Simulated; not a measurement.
Computed properties of TePb

TePb:
```yaml
crystal:
  lattice:
    - [5.53193, 0.00000, 0.00000]
    - [-2.76596, 4.79079, 0.00000]
    - [0.00000, 0.00000, 6.47809]
  atoms:
    - { symbol: Pb, position: [0.66667, 0.33333, 0.75000] }
    - { symbol: Pb, position: [0.33333, 0.66667, 0.25000] }
    - { symbol: Te, position: [0.66667, 0.33333, 0.25000] }
    - { symbol: Te, position: [0.33333, 0.66667, 0.75000] }
```

Space group P6_3/mmc (No. 194); conventional cell a = b = 5.5319 Å, c = 6.4781 Å, α = β = 90.00°, γ = 120.00°.

Method: the unnamed program at the HSE06 level (PAW). Geometry: relaxed at this level of theory. Other levels are named where they apply.

### Cell and energy

```json
{
 "volume_per_atom": "42.92 Å³",
 "density": "6.48 g/cm³"
}
```

### Electronic structure

```json
{
 "band_gap": "1.59 eV (smallest direct gap 1.61 eV)",
 "valence_band_maximum": "at H",
 "conduction_band_minimum": "on the K–Γ line, 69 % of the way from K (6 equivalent valleys)"
}
```

### Mechanics

```json
{
  "Bulk modulus (Birch–Murnaghan fit)": "32.0 GPa",
  "Pressure derivative B′": "4.4"
}
```

### Charges

```json
{
  "bader_charges": "Pb +0.78, Te -0.78 e"
}
```

A made-up cell: these elements were put on the sites of a structure type; neither database checked (COD, Materials Project) lists it. It is not the phase usual at ambient conditions (space group No. 225). The cell was relaxed with HSE06 under the symmetry of its start; whether a distortion lowers the energy is not shown. The hybrid was solved on a coarse mesh, the path and, where they were found, the r²SCAN edge points; its band edges are the extreme levels among these. Scalar-relativistic: spin–orbit coupling is off unless named, which matters more the heavier the elements.

Potentials: the later of the program's two PAW sets.
